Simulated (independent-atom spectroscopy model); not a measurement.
Computed as the mass-weighted sum of elemental attenuation coefficients from the Elam tables.

Q: What fraction of a narrow beam of 5 keV photons passes 0.0046 mm of BaThBr₆ (density 4.951 g/cm³)?

A: The formula mass is 848.9 g/mol (xraylib weights).

```
element  atoms  mass fraction  μ/ρ (cm²/g)  product
     Ba      1         0.1618        241.4    39.06
     Th      1         0.2733        887.7    242.6
     Br      6         0.5649        321.3    181.5
```

The sum is μ/ρ = 463.2 cm²/g, so μ = 2293 cm⁻¹ and the transmission is exp(−μt) = 0.348.
